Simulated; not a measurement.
Each is relaxed and computed with plane-wave PAW PBE. Which is the only metal?
A) SiC, Pnma (Si on 4c, C on 4c)
B) HfSi, P6/mmm (Hf on 3f, Si on 1a, Si on 2d)
C) HfS2, Pnnm (Hf on 2a, S on 4g)
D) HfSiO4, I4_1/amd (Hf on 4a, Si on 4b, O on 16h)

B, HfSi, P6/mmm (Hf on 3f, Si on 1a, Si on 2d). HfSi: metal; HfSiO4: gap 5.31 eV (indirect); SiC: gap 2.54 eV (indirect); HfS2: gap 0.58 eV (direct). Constructed cells (a structure type filled with these elements, in neither database checked): HfSi, P6/mmm (Hf on 3f, Si on 1a, Si on 2d); HfS2, Pnnm (Hf on 2a, S on 4g). Typed or built starts, not in the databases checked: SiC, Pnma (Si on 4c, C on 4c). Not the usual ambient phase: SiC, Pnma (Si on 4c, C on 4c). All cells were relaxed under the symmetry of their starts (and spin orders); stability against distortions was not tested throughout. Rows with no word on spin ran without spin polarisation. Spin–orbit coupling is left out wherever it is not named.

Potentials: the later of the program's two PAW sets.
